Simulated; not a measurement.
A starting guess for HgO:

```xyz
2
Lattice="2.7341 0.0000 0.0000 0.0000 2.7341 0.0000 0.0000 0.0000 2.7341" Properties=species:S:1:pos:R:3 pbc="T T T"
Hg     0.0000     0.0000     0.0000
O      1.3671     1.3671     1.3671
```

Task: What pressure does the unnamed program at the PBE level (PAW) find here?

Result: 77.7 GPa.

Task: Cell and atoms are relaxed under the start's symmetry. What changes?

Result: The volume grows by 34.8 % and the energy changes by -637 meV/atom; space group Pm-3m. Structure at the end of this first relaxation, on a coarse k-mesh:
```xyz
2
Lattice="3.0203 0.0000 0.0000 0.0000 3.0203 0.0000 0.0000 0.0000 3.0203" Properties=species:S:1:pos:R:3 pbc="T T T"
Hg     0.0000     0.0000     0.0000
O      1.5101     1.5101     1.5101
```

A made-up cell: these elements were put on the sites of a structure type; neither database checked (COD, Materials Project) lists it. COD files the formula under space group No. 44, 62, so this cell is another polymorph or a model. Its standing as an ambient phase is unchecked. The PBE relaxation kept the symmetry of its start; whether a distortion lowers the energy is not shown. Scalar-relativistic: spin–orbit coupling is off unless named, which matters more the heavier the elements.

Potentials: the later of the program's two PAW sets.
